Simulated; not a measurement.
TaAl (L1₀ or tetragonal B2, P4/mmm) at seven volumes, PBEsol in a plane-wave PAW code, shape and atoms relaxed at each. One row is withheld.

| V (Å³/atom) | P (GPa) |
|---|---|
| 14.897 | 18.78 |
| 15.388 | 11.54 |
| 15.879 | ? |
| 16.371 | -0.04 |
| 16.862 | -4.63 |
| 17.353 | -8.60 |
| 17.844 | -12.00 |

Fit the shown pressures and predict the withheld one.

Third-order Birch–Murnaghan: P = (3/2)B₀(x^(7/2) − x^(5/2))[1 + (3/4)(B′ − 4)(x − 1)] with x = (V₀/V)^(2/3). Least squares on the six rows gives V₀ = 16.367 Å³/atom, B₀ = 165.2 GPa, B′ = 4.01. At V = 15.879, x = 1.0204 and P = 5.31 GPa. The run itself gave 5.32 GPa.

The start of the workflow was typed in or built on a structure type; neither database checked (COD, Materials Project) lists it. Its standing as an ambient phase is unchecked. The cell was relaxed with PBEsol under the symmetry of its start. Its computed shear constant C₆₆ is about -3 GPa on one k-mesh, too near zero for the sign to be sure in a metal, so mechanical stability is left open. The run is not spin-polarised. Spin–orbit coupling is left out wherever it is not named.

Potentials: the later of the program's two PAW sets.
